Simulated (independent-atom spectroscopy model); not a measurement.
Calculated for a thin film: kinematic factor at the mean atomic weight, Rutherford cross section in the laboratory frame with L'Ecuyer screening, area = atoms × cross section. Energy loss, isotope splitting and nuclear resonances are left out, resolution is ideal, and atoms about as light as the ion give no peak. Conditions: 2 MeV ⁴He ions, scattering angle 165°.

Q: Every element of the compound shows at least one peak. Which elements are present, and in what ratio?

```tsv
energy (keV)	relative intensity
732	27.5
1349	47.6
1501	100.0
1671	58.0
```

In this model the signal per atom, relative to the largest, is 0.0395 for the peak at 732, 0.274 for the peak at 1349, 0.431 for the peak at 1501, 1.00 for the peak at 1671.

A: SrCa₃Mn₄O₁₂. Assignments: 732 O, 1349 Ca, 1501 Mn, 1671 Sr. Intensity over signal per atom gives O 27.5/0.0395 ≈ 700, Ca 47.6/0.274 ≈ 170, Mn 100.0/0.431 ≈ 230, Sr 58.0/1.00 ≈ 58, in the ratio 12 : 3 : 4 : 1.
